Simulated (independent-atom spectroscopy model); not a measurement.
## LiCu₂B₂H₈Cl₂O₈: X-ray fluorescence

Material: LiCu₂B₂H₈Cl₂O₈, density 2.708 g/cm³ (from a DFT-relaxed cell). Simulated primary fluorescence of a thick homogeneous sample (Sherman equation, xraylib cascade cross sections); no secondary enhancement or detector response. Only a fixed set of main lines is modelled (Kα, Kβ; from Sc Lℓ, Lη, Lα, Lβ1-4,6,15, Lγ1-3; from Gd Mα and Mβ, which are rough), and Siegbahn partners within 80 eV are merged at their weighted mean. Lines under 1 keV or 0.3 % are left out.

Input settings:

```yaml
task: "xrf"
elements: ["Li", "Cu", "B", "H", "Cl", "O"]
counts: [1, 2, 2, 8, 2, 8]
density: 2.708   # g/cm^3
photon_energy: 22.163   # keV
incidence_angle: 45   # deg
take_off_angle: 45   # deg
```

Conditions: 22.163 keV photons, incidence 45°, take-off 45° from the surface.

```
energy (keV)  assignment  relative intensity  depth (μm)
       8.041    Cu Kα1,2               100.0          49
       8.905    Cu Kβ1,3                16.7          61
```

The depth is the 1/e sampling depth of each line in this geometry.

No peak is listed for Li, B, H, Cl, O: its lines are not excited, lie outside the range or fall under the cut.
